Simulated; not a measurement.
# A decomposition energy, worked out: GaS2

Computed with DFT PBE, scalar-relativistic, plane waves, PAW. Settings: cutoff 420 eV, Γ-centred meshes spaced at most about 0.3 Å⁻¹, and about 0.25 Å⁻¹ or finer for metals (2π included), Gaussian smearing. No spin polarisation.

The zero of energy is the elements' standard structures at the same level; no fitted shifts are applied.

All energies are static (0 K, no zero-point motion). No dispersion correction is applied, so the spacing and binding between layers, chains or molecules are poorly described (GaS2 P6_3/mmc). The reference form of S is held partly by dispersion forces, which this level lacks.

A trial structure of GaS2 (reached from: MgGa2 type (P6_3/mmc); relaxed: space group P6_3/mmc (No. 194), a = 3.542 Å, c = 10.163 Å) has a formation energy of -0.079 eV/atom. At its composition the lowest mixture among the elements and 2 reference phases computed alike (others may be missing) consists of these:

```json
{"phase": "S (solid)", "source": "element", "ΔE_f (eV/atom)": "-0.001"}
{"phase": "Ga2S3 (Cc)", "source": "COD", "ΔE_f (eV/atom)": "-0.671"}
```

The lowest database cell of S (-0.001) lies slightly below the reference, hence the non-zero entry.

Question: Write the balanced decomposition and find its energy per atom, per formula unit and per mole of formula units.

Answer: Balancing Ga and S gives 2 GaS2 → S + Ga2S3. The left side holds 6 atoms, and the products take 1/6 (S) and 5/6 (Ga2S3) of them. The mixture therefore lies at 1/6 × (-0.001) + 5/6 × (-0.671) = -0.559 eV/atom. The reaction energy is -0.559 − (-0.079) = -0.480 eV/atom. Times 3 atoms that is -1.440 eV per GaS2, and times 96.485 it is -139 kJ per mole of GaS2. Decomposition is downhill, so the trial structure is unstable against this mixture.
